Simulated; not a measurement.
A starting guess for S:

```yaml
crystal:
  lattice:
    - [4.47564, 0.00000, 0.00000]
    - [-2.23782, 3.87602, 0.00000]
    - [0.00000, 0.00000, 2.72216]
  atoms:
    - { symbol: S, position: [0.00000, 0.00000, 0.00000] }
    - { symbol: S, position: [0.33333, 0.66667, 0.50000] }
    - { symbol: S, position: [0.66667, 0.33333, 0.50000] }
```

Task: What pressure does the unnamed program at the PBE level (PAW) find here?

Result: 1.7 GPa.

Task: Cell and atoms are relaxed under the start's symmetry. What changes?

Result: The volume grows by 159.0 % and the energy changes by -641 meV/atom; space group P6/mmm. Structure at the end of this first relaxation, on a coarse k-mesh:
```yaml
crystal:
  lattice:
    - [8.24411, 0.00000, 0.00000]
    - [-4.12206, 7.13961, 0.00000]
    - [0.00000, 0.00000, 2.07830]
  atoms:
    - { symbol: S, position: [0.00000, 0.00000, 0.00000] }
    - { symbol: S, position: [0.33333, 0.66667, 0.50000] }
    - { symbol: S, position: [0.66667, 0.33333, 0.50000] }
```

A made-up cell: these elements were put on the sites of a structure type; neither database checked (COD, Materials Project) lists it. It is not the phase usual at ambient conditions (space group No. 70). The cell was relaxed with PBE under the symmetry of its start; its stability against distortions is not shown here. A crystal of weakly bound units computed without a dispersion correction: the cell and the soft elastic constants depend strongly on that.

Potentials: the later of the program's two PAW sets.
